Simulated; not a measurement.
Input:

Input:
```yaml
crystal:
  lattice:
    - [0.0, 2.0349046468, 2.0349046468]
    - [2.0349046468, 0.0, 2.0349046468]
    - [2.0349046468, 2.0349046468, 0.0]
  atoms:
    - { symbol: Al, position: [0.0, 0.0, 0.0] }
    - { symbol: N, position: [0.5, 0.5, 0.5] }
kpoints:
  mp_grid: { grid: [12, 12, 12] }
basis: { xc_grid: 2 }
hamiltonian:
  xc: pbe
  pseudopotentials: { paw: { folder: ./paw }, kind: paw }
scf:
  occupations: { method: gaussian, width: 0.01 }
relax:
  f_tol: 0.01
  max_steps: 60
  cell: { stress_tol: 0.03 }
output: { eigenvalues: true }
```

Output (shortened):

```
Pseudopotential: Al, paw, valence charge 3
Pseudopotential: N, paw, valence charge 5
Functional definition: PBE
Crystal: 2 atoms, lattice volume = 16.852 Å³
Basis set: ecut = 420 eV, 331 PW (Γ), exchange–correlation on 40×40×40 points (8 copies of the dense FFT grid, shifted against one another)
Bands: 8, of which v1, the nominal top of the filled ones, is band 4 counted from 1 (3 counted from 0)
Symmetry: 48 space group operations
Space group: Fm-3m (ITA 225), of the structure as read, at distance tolerance 2.6e-5 Å
k-points: 72 of 1728
SCF iter   1: F=—  HF=-924.934413 eV  |F-HF|=—  |Δ(HF+E_count)|=         —  Δρ=1.30e-1  dr2=3.26e0  ethr=3.10e-3  ⟨swp⟩=4.6  Hψ=3876  notcnv=0
preconditioner: auto → none
SCF iter   2: F=—  HF=-924.033569 eV  |F-HF|=—  |Δ(HF+E_count)|=   9.01e-1  Δρ=6.41e-2  dr2=3.70e-1  ethr=3.10e-3  ⟨swp⟩=2.9  Hψ=1829  notcnv=0
SCF iter   3: F=—  HF=-923.928200 eV  |F-HF|=—  |Δ(HF+E_count)|=   1.05e-1  Δρ=2.10e-2  dr2=3.61e-2  ethr=3.10e-3  ⟨swp⟩=2.4  Hψ=1188  notcnv=0
SCF iter   4: F=—  HF=-923.920558 eV  |F-HF|=—  |Δ(HF+E_count)|=   7.64e-3  Δρ=8.75e-4  dr2=8.58e-5  ethr=4.52e-4  ⟨swp⟩=2.0  Hψ=912  notcnv=0
SCF iter   5: F=—  HF=-923.920603 eV  |F-HF|=—  |Δ(HF+E_count)|=   4.53e-5  Δρ=1.38e-4  dr2=9.91e-7  ethr=1.07e-6  ⟨swp⟩=2.0  Hψ=851  notcnv=0
SCF iter   6: F=-923.920604 eV  HF=-923.920604 eV  |F-HF|=5.03e-9  |Δ(HF+E_count)|=   8.85e-7  Δρ=1.07e-5  dr2=7.90e-9  ethr=1.25e-9  ⟨swp⟩=5.2  Hψ=2946  notcnv=0
SCF 1 converged in 6 iterations: F = -923.920604 eV  dr2 = 7.90e-9
relax step   1: F+E_penalty+E_count = -923.92060404 eV  Δ(F+E_penalty+E_count) = +0.000e0 eV  max|allowed force component| = 0.0 eV/Å  Δτ_max = 0.0000 Å  P = -0.002 GPa  Ω = 16.852 Å³  (6 SCF iters, dr2 threshold 1.00e-7 eV, accepted)
Crystal: 2 atoms, lattice volume = 16.852 Å³
iter 1 solved again at ethr=3.62e-8 eV; its pass at ethr=3.10e-3 eV (dr2=2.90e-6 eV) is discarded
SCF iter   1: F=—  HF=-923.920570 eV  |F-HF|=—  |Δ(HF+E_count)|=         —  Δρ=1.09e-5  dr2=9.15e-9  ethr=3.62e-8  ⟨swp⟩=2.6  Hψ=5650  notcnv=0
preconditioner: auto → none
SCF iter   2: F=—  HF=-923.920604 eV  |F-HF|=—  |Δ(HF+E_count)|=   3.38e-5  Δρ=5.45e-6  dr2=3.31e-9  ethr=1.14e-10  ⟨swp⟩=2.0  Hψ=864  notcnv=0
SCF iter   3: F=—  HF=-923.920604 eV  |F-HF|=—  |Δ(HF+E_count)|=   1.13e-9  Δρ=3.20e-6  dr2=6.63e-10  ethr=4.13e-11  ⟨swp⟩=2.5  Hψ=844  notcnv=0
SCF iter   4: F=—  HF=-923.920604 eV  |F-HF|=—  |Δ(HF+E_count)|=  6.77e-10  Δρ=5.82e-7  dr2=5.28e-11  ethr=8.29e-12  ⟨swp⟩=2.1  Hψ=868  notcnv=0
SCF iter   5: F=-923.920604 eV  HF=-923.920604 eV  |F-HF|=2.50e-12  |Δ(HF+E_count)|=  1.42e-11  Δρ=1.70e-7  dr2=4.46e-12  ethr=1.00e-12  ⟨swp⟩=3.6  Hψ=2097  notcnv=0
SCF 2 converged in 5 iterations: F = -923.920604 eV  dr2 = 4.46e-12
relax step   2: F+E_penalty+E_count = -923.92060404 eV  Δ(F+E_penalty+E_count) = -1.575e-9 eV  max|allowed force component| = 0.0 eV/Å  Δτ_max = 0.0000 Å  P = -0.003 GPa  Ω = 16.852 Å³  stress off target by 2.65e-3 GPa  SCF on the basis re-selected at this …
basis re-selected at this cell: Δ(F+E_penalty+E_count) = -1.575e-9 eV, ΔP =  0.000 GPa vs the last step
the relaxation is at rest under the 48 symmetry operations that the run kept from its start: a minimum is not shown …
SCF converged after 5 iterations
Stability not checked: this state was not tested for a lower state beside it, because too few of the mixer's solves of this state at the end of the SCF gave a …
Free energy (F): -923.920604 eV
Harris-Foulkes:  -923.920604 eV  (|F-HF|=2.50e-12)
Internal energy: -923.920604 eV  (E = F + TS)
E sigma→0 (E₀):  -923.920604 eV
Fermi energy:    13.162150 eV
--- Per-component energies (eV) ---
  E_band       = 37.175442
  E_kinetic    = 159.289919
  E_local      = -157.522714  (includes V_loc(G=0)·N_el)
  E_nonlocal   = 43.274645
  E_hartree    = 62.196935
  E_xc         = -100.106656
  E_vxc        = -108.557280  (∫ρ·V_xc dr)
  E_paw        = -597.445072  (= ΣΔE_a)
  E_vpaw       = -23.703900  (= ΣTr[D̂ρ^β])
  E_aug_tail   = 0.000873  (compensation charges beyond the density's cutoff)
  E_ewald      = -333.608534
  E_smearing   =  0.000000  (= −TS)
  E_closure    =  0.000000  (closes the sum)
  Σ components = -923.920604   (vs F -923.920604, Δ=0.00e0)
  [band-id]    e_kinetic+e_local+e_nonlocal+2·e_hartree+e_vxc+e_vpaw+e_augmentation_tail = 37.175412   (vs E_band 37.175442, Δ=-2.95e-5)
--- Forces (eV/Å), atoms counted from 1 ---
  atom   1  Al     0.00000000     0.00000000     0.00000000
  atom   2  N      0.00000000     0.00000000     0.00000000
  max |Σ_I F_I| component: 0.0 eV/Å
--- Stress (GPa, compression-positive) ---
       -0.002653       0.000000       0.000000
        0.000000      -0.002653       0.000000
        0.000000       0.000000      -0.002653
  P = ⅓ Tr σ = -0.0027 GPa (-0.027 kbar)
--- Band table (eV; the first three rows and the last of 72) ---
  k-point 0: bands = ["-6.4130", "10.9429", "10.9429", "10.9429", "16.3311", "22.9846", "22.9846", "22.9846"]
  k-point 1: bands = ["-6.2733", "10.2077", "10.8592", "10.8592", "16.8104", "22.3007", "23.1975", "23.1975"]
  k-point 2: bands = ["-5.8629", "8.5631", "10.6427", "10.6427", "17.5387", "21.5799", "23.5017", "23.5017"]
  k-point 71: bands = ["-2.1418", "5.3580", "5.3580", "7.0883", "18.8517", "21.5410", "21.5410", "22.9791"]
--- Relaxed structure (1 steps of the walk, 1 accepted, 1 SCFs on fresh bases) ---
  F+E_penalty+E_count = -923.92060404 eV   max|allowed force component| = 0.0 eV/Å   (the final SCF, on the basis selected at the relaxed cell)
  cell:  # Å, volume = 16.8524 Å³
    - [0.0, 2.0349046468, 2.0349046468]
    - [2.0349046468, 0.0, 2.0349046468]
    - [2.0349046468, 2.0349046468, 0.0]
  atoms:
    - { symbol: Al, position: [0.0, 0.0, 0.0] }
    - { symbol: N, position: [0.5, 0.5, 0.5] }
```

Cost: around 4 core-seconds (rough) on shared cores.

This is a known high-pressure phase of the composition, computed here at zero pressure and temperature. The cell was relaxed with PBE under the symmetry of its start; its stability against distortions is not shown here.

Potentials: the earlier of the program's two PAW sets.

The program is a plane-wave DFT code.
